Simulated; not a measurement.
N in space group P4_2/mnm (No. 136; N on 4f) at seven volumes, DFT-r²SCAN with PAW potentials, shape and atoms relaxed at each. One row is withheld.

| V (Å³/atom) | P (GPa) | gap on the k-mesh (eV) |
|---|---|---|
| 21.680 | 0.19 | 7.71 |
| 22.394 | 0.10 | 7.78 |
| 23.109 | ? | ? |
| 23.824 | 0.00 | 7.91 |
| 24.539 | -0.04 | 7.97 |
| 25.253 | -0.06 | 8.03 |
| 25.968 | -0.07 | 8.08 |

### Question
Fit the shown pressures and predict the withheld one.

### Answer
P = (3/2)B₀(x^(7/2) − x^(5/2))[1 + (3/4)(B′ − 4)(x − 1)] with x = (V₀/V)^(2/3). Least squares on the six rows gives V₀ = 23.727 Å³/atom, B₀ = 1.3 GPa, B′ = 10.66. At V = 23.109, x = 1.0178 and P = 0.04 GPa. The run itself gave 0.03 GPa.

### Question
Do the same for the gap.

### Answer
A parabola in y = ln(V/V₀) gives E_g = 7.90 + (2.1)y + (-1)y² eV; at y = -0.0264 that is 7.85 eV. The run gave 7.85 eV.

The first step of the workflow began from a Materials Project structure, measured or hypothetical; the Crystallography Open Database copy checked does not list it. It is not the usual solid phase (space group No. 205). The cell was relaxed with r²SCAN under the symmetry of its start; whether a distortion lowers the energy is not shown. The substance is a gas or liquid at ambient conditions. A crystal of weakly bound molecules computed without a dispersion correction: the cell and the soft elastic constants depend strongly on that.

Potentials: the later of the program's two PAW sets.
